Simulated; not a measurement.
**ZrZnNi$_{4}$: enthalpy under pressure, worked through**

Method: DFT r2SCAN, scalar-relativistic, plane waves, PAW. (500 eV cutoff, 10×10×10 k-mesh, Gaussian smearing of 0.10 eV, no spin polarisation)

The relaxed crystal:

```yaml
crystal:
  lattice:
    - [0.00000, 3.35591, 3.35591]
    - [3.35591, 0.00000, 3.35591]
    - [3.35591, 3.35591, 0.00000]
  atoms:
    - { symbol: Zr, position: [0.00000, 0.00000, 0.00000] }
    - { symbol: Zn, position: [0.75000, 0.75000, 0.75000] }
    - { symbol: Ni, position: [0.37596, 0.87213, 0.37596] }
    - { symbol: Ni, position: [0.37596, 0.37596, 0.87213] }
    - { symbol: Ni, position: [0.37596, 0.37596, 0.37596] }
    - { symbol: Ni, position: [0.87213, 0.37596, 0.37596] }
```

Cell and atoms were relaxed at each target pressure within the start's symmetry (F-43m), at zero temperature; other phases can be more stable under pressure. H = E + PV with P the target; E is the free energy at the smearing used, whose derivative the pressure is, per atom and counted from zero pressure. Spin polarisation was left out, and a magnetic state may lie lower.

```tsv
P (GPa)	V (Å³/atom)	E − E0 (meV)	H − H0 (meV)
0	12.598	0.0	0.0
1	12.528	0.2	78.4
4	12.338	3.2	311.2
12	11.902	24.8	916.2
25	11.338	89.0	1858.2
50	10.539	272.3	3561.2
90	9.669	645.1	6076.5
```

Problem. Thermodynamics gives dH/dP = V along a relaxed path. Integrate V over P by the trapezoid rule and compare with the computed enthalpies.

Solution. With 1 eV/Å³ = 160.22 GPa, each step adds the mean volume times ΔP / 160.22:
| P (GPa) | ∫V dP (meV) | H − H0 (meV) | difference (meV) |
| --- | --- | --- | --- |
| 1 | 78.4 | 78.4 | 0.0 |
| 4 | 311.2 | 311.2 | 0.0 |
| 12 | 916.4 | 916.2 | 0.2 |
| 25 | 1859.2 | 1858.2 | 1.0 |
| 50 | 3566.0 | 3561.2 | 4.8 |
| 90 | 6088.6 | 6076.5 | 12.1 |

V(P) curves upward, so the trapezoid rule runs high; integrating a smooth curve through the same points (P as a polynomial of degree 4 in ln V) puts that excess at about 12.6 meV at 90 GPa, against the 12.1 meV found.

Problem. At 90 GPa, how much of the enthalpy change is stored energy and how much is the PV term?

Solution. E rises by 645 meV/atom and PV is 90 × 9.669 / 160.22 = 5431 meV/atom, so PV makes 89 % of ΔH. So between rival structures at high pressure a small difference in volume can outweigh the difference in energy: 1 % of this volume is worth 54.3 meV/atom at this pressure.

Problem. What bulk modulus do the lowest pressures give?

Solution. From the pressures that the runs reached, -1.00 GPa (12.664 Å³) and 1.01 GPa (12.528 Å³), B = −ΔP/Δln V = 2.01 / 0.0107 = 187 GPa, a mean over that range.

Cost: 8 of the runs behind this (inputs of 6 atoms) took 2 to 3.9 min of wall time each (median 3.5 min), on one thread of Arm Neoverse V1 or Intel Xeon Platinum 8488C (Sapphire Rapids). For example: r2SCAN cell relaxation, 2.6 min. Launch command: `dft run input.yaml --threads 1 --pin off --max-ram 2560MiB --backend cpu --events-out ev --progress --plain --runs-dir out`. The hosts were shared, and the program was a development build.
